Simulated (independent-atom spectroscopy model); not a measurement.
## Rb₃LiErV₂O₈: electron-excited X-ray lines

Material: Rb₃LiErV₂O₈, density 4.228 g/cm³ (from a DFT-relaxed cell). Calculated thin-foil intensities (RBEB ionisation, xraylib yields and rates) for an ideal detector. Only a fixed set of main lines is modelled (Kα, Kβ; from Sc Lℓ, Lη, Lα, Lβ1-4,6,15, Lγ1-3; from Gd Mα and Mβ, which are rough), and Siegbahn partners within 80 eV are merged at their weighted mean. Lines under 0.5 % are left out.

Input settings:

```yaml
task: "edx"
elements: ["Rb", "Li", "Er", "V", "O"]
counts: [3, 1, 1, 2, 8]
density: 4.228   # g/cm^3
beam_energy: 200.0   # keV
range_end: 40   # keV
```

Conditions: 200 keV beam, spectrum up to 40 keV.

| energy (keV) | assignment | relative intensity |
| --- | --- | --- |
| 0.446 | V Lℓ | 4.8 |
| 0.454 | V Lη | 1.6 |
| 0.511 | V Lα1,2 | 19.0 |
| 0.518 | V Lβ1 | 6.6 |
| 0.525 | O Kα1,2 | 100.0 |
| 0.590 | V Lβ3,4 | 1.7 |
| 1.405 | Er Mα1,2 | 28.8 |
| 1.449 | Er Mβ | 9.9 |
| 1.482 | Rb Lℓ | 3.1 |
| 1.542 | Rb Lη | 1.2 |
| 1.694 | Rb Lα1,2 | 76.7 |
| 1.752 | Rb Lβ1 | 32.9 |
| 1.823 | Rb Lβ3,4 | 4.5 |
| 2.051 | Rb Lγ2,3 | 0.51 |
| 4.950 | V Kα1,2 | 50.5 |
| 5.427 | V Kβ1,3 | 6.7 |
| 6.151 | Er Lℓ | 1.0 |
| 6.944 | Er Lα1,2 | 23.6 |
| 7.745 | Er Lβ4 | 2.0 |
| 7.811 | Er Lβ1 | 10.3 |
| 7.939 | Er Lβ3 | 2.7 |
| 8.189 | Er Lβ2,15 | 4.0 |
| 9.088 | Er Lγ1 | 1.8 |
| 9.412 | Er Lγ2,3 | 1.1 |
| 13.375 | Rb Kα1,2 | 47.5 |
| 14.958 | Rb Kβ1,3 | 7.4 |
| 15.185 | Rb Kβ2 | 0.84 |

Problem. How do the shares of the listed intensity compare with the atomic fractions?

Solution. Rb: 38.7 % of the intensity, 20.0 % of the atoms; O: 22.2 % of the intensity, 53.3 % of the atoms; V: 20.2 % of the intensity, 13.3 % of the atoms; Er: 18.9 % of the intensity, 6.7 % of the atoms. Ionisation cross sections and fluorescence yields differ from line to line. No peak is listed for Li (not excited, outside the range or under the cut).
